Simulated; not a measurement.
Task: Monolayer W2CS2 (M2XT2 MXene (hcp sites)-type, P-3m1 in the vacuum cell, 5 atoms) is relaxed with the unnamed program at the r²SCAN+D4 level (PAW). What in-plane lattice and thickness result?

Result: a = 3.048 Å; 5.90 Å between the outermost nuclei.

Electronic character: metallic. Work function: 5.34 eV. Gap with spin–orbit coupling: none. Highest zone-centre frequency: 656 cm^-1. Dynamical stability at Γ: no clearly imaginary mode. Bader charges: S -0.69, W +1.49, C -1.61 e.

The layer was typed in or built on a layer type; whether it exists free-standing was not checked. The r²SCAN+D4 relaxation kept the symmetry of its start. No spin polarisation was allowed. As this level gives no gap, phonon frequencies hold no LO–TO term and depend on the k-mesh and smearing (Fermi–Dirac, 0.1 eV here). Scalar-relativistic: spin–orbit coupling is off unless named, which matters more the heavier the elements.

Potentials: the later of the program's two PAW sets.
